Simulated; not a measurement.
Values for one crystal, relaxed and computed with plane-wave PAW PBEsol; other levels are named.

- Volume per atom = 10.90 Å³
- Electronic character = metallic (no gap)
- Bulk modulus (Birch–Murnaghan fit) = 225 GPa
- Formation energy from the elements (no fitted shifts) = -132 meV/atom
- Density of states at the Fermi level = 0.62 states/eV per atom (mean over ±0.08 eV)
- Pressure derivative B′ = 4.8

Which of these materials gives this?
A) InCo3N, anti-perovskite
B) TaMoN, P4/nmm (Mo on 2c, Ta on 2c, N on 2c)
C) BN, CsCl type
D) Ti3AlC, anti-perovskite

A, InCo3N, anti-perovskite

Space group Pm-3m (anti-perovskite). The workflow started from a Materials Project entry (that database holds measured and hypothetical structures alike); the Crystallography Open Database copy checked does not list it. Whether it is the stable phase at ambient conditions was not checked. Symmetry was held in the PBEsol relaxation; whether a distortion lowers the energy is not shown. The final state is ferromagnetic, chosen from 4 collinear starts compared on coarse meshes (ties went to the first, and starts can fall back to one state), not a proven ground state. No Hubbard U is applied. The references are the lowest solids computed at this level, not always the standard phases (solids in place of the gases). Scalar-relativistic: spin–orbit coupling is off unless named, which matters more the heavier the elements.

Potentials: the later of the program's two PAW sets.
